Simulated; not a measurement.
Consider the following.

NiO:
```
CELL_PARAMETERS angstrom
      1.46181     0.84398     4.72580
     -1.46181     0.84398     4.72580
      0.00000    -1.68796     4.72580
ATOMIC_POSITIONS crystal
  Ni 0.00000 0.00000 0.00000
  O  0.75000 0.75000 0.75000
  Ni 0.50000 0.50000 0.50000
  O  0.25000 0.25000 0.25000
```
The run is spin-polarised.

This is the PBEsol-relaxed structure.

### Question
All from PBEsol (plane waves, PAW), unless another level is named. Give the magnetic order.

### Answer
antiferromagnetic.

### Question
Give the static dielectric constant ε0 (ions relaxed, cell fixed).

### Answer
29.8 (xx = yy), 37.2 (zz).

### Question
Next, the electronic dielectric constant ε∞ (DFPT)?

### Answer
22.0 (xx = yy), 22.7 (zz).

### Question
What about the Born charges (a third of the trace)?

### Answer
Ni +2.32, O -2.32 e.

Space group R-3m (nearly rock salt). The cell lies within 0.08 Å of space group Fm-3m (rock salt), so the lower symmetry may be a remainder of the relaxation or due to the spin order. Symmetry was held in the PBEsol relaxation, as lowered by the spin order. Spin order of the final state: antiferromagnetic, chosen from 3 collinear starts compared on coarse meshes (ties went to the first, and starts can fall back to one state), not a proven ground state. Textbook magnetic order: antiferromagnetic. No Hubbard U is applied.

Potentials: the earlier of the program's two PAW sets. The files were generated under PBE; for other functionals the program regenerates the frozen cores, and for LDA and PBEsol the local potential too.
